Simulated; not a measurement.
The relaxed structure here is a generated cell of Ge2Pd: the first start was made by placing the elements on the sites of a structure type, and the end was not matched to a known phase here, so it may be hypothetical.

One stationary structure of Ge2Pd. Space group P-62m (No. 189), AFLOW prototype A2B_hP9_189_fg_bc (C22, as in Fe2P). The numbers are results of r2SCAN (plane waves to 500 eV, PAW, scalar-relativistic), not measurements.

```cif
data_Ge6Pd3
_chemical_formula_sum 'Ge6 Pd3'
_space_group_name_H-M_alt 'P 1'
_space_group_IT_number 1
_cell_length_a 6.94220
_cell_length_b 6.94220
_cell_length_c 3.66283
_cell_angle_alpha 90.000
_cell_angle_beta 90.000
_cell_angle_gamma 120.000
loop_
_space_group_symop_operation_xyz
  'x, y, z'
loop_
_atom_site_label
_atom_site_type_symbol
_atom_site_fract_x
_atom_site_fract_y
_atom_site_fract_z
_atom_site_occupancy
Ge1 Ge 0.26928 0.00000 0.00000 1
Ge2 Ge 0.00000 0.26928 0.00000 1
Ge3 Ge 0.73072 0.73072 0.00000 1
Ge4 Ge 0.61418 0.00000 0.50000 1
Ge5 Ge 0.00000 0.61418 0.50000 1
Ge6 Ge 0.38582 0.38582 0.50000 1
Pd1 Pd 0.00000 0.00000 0.50000 1
Pd2 Pd 0.33333 0.66667 0.00000 1
Pd3 Pd 0.66667 0.33333 0.00000 1
```

- Volume per atom = 16.99 Å³
- Band gap = zero (metallic)
- Density of states at the Fermi level = about 0.36 states/eV/atom (0.05 eV Fermi–Dirac broadening, 8×8×13 k-mesh)
- Shortest distances = Ge–Pd 2.57 Å; Ge–Ge 3.00 Å
- k-mesh = 8×8×13

Band energies at high-symmetry points (eV from the Fermi level; labels of this space group; no spin-orbit coupling), from −5 eV up to 5.0 eV:

```csv
point,energies
Γ,-4.96 -4.96 -4.57 -4.39 -4.39 -4.34 -3.65 -3.65 -3.61 -3.43 -3.43 -3.13 -3.13 -3.12 -3.12 -1.73 -1.58 0.94 0.94 1.47 1.47 3.05 3.05 3.35 3.35 3.54 3.54 3.82 3.82 4.40 4.83
M,-4.82 -4.51 -4.51 -4.46 -4.28 -4.17 -3.73 -3.67 -3.52 -3.43 -3.26 -3.11 -2.97 -2.83 -2.33 -2.19 -1.88 -0.43 0.23 0.67 0.85 0.92 2.57 2.82 3.08 3.18 4.31 4.51 4.95
K,-4.56 -4.56 -4.49 -4.49 -4.19 -4.19 -4.07 -3.86 -3.34 -3.34 -3.12 -3.08 -2.82 -2.82 -2.26 -2.26 -1.38 -0.34 -0.07 -0.07 0.51 1.13 1.13 3.33 3.71 3.71 4.39 4.65 4.65
A,-4.50 -4.13 -4.13 -3.94 -3.94 -3.83 -3.83 -3.78 -3.48 -2.87 -2.87 -2.80 -2.65 -2.13 -1.44 -1.44 -1.21 -1.21 -1.17 1.94 2.15 3.18 3.18 3.74 3.74
L,-4.85 -4.57 -4.19 -4.00 -3.78 -3.65 -3.59 -3.26 -3.24 -3.19 -3.00 -2.28 -2.16 -1.65 -1.39 -0.95 -0.47 0.46 0.68 0.72 0.93 1.70 2.34 3.10 3.58 4.26 4.88
H,-4.99 -4.09 -3.91 -3.91 -3.73 -3.48 -3.48 -3.11 -2.43 -2.43 -2.32 -1.90 -1.90 -1.68 -1.55 -1.55 1.36 1.58 1.58 1.82 1.82 2.48 2.82 2.90 2.90 3.90 4.18 4.18
```

No spin polarisation in the result.

The run could not lower the symmetry of its start; a shaken copy of this end point relaxes with r2SCAN to P-3 (No. 147), 0.05 eV/atom lower.
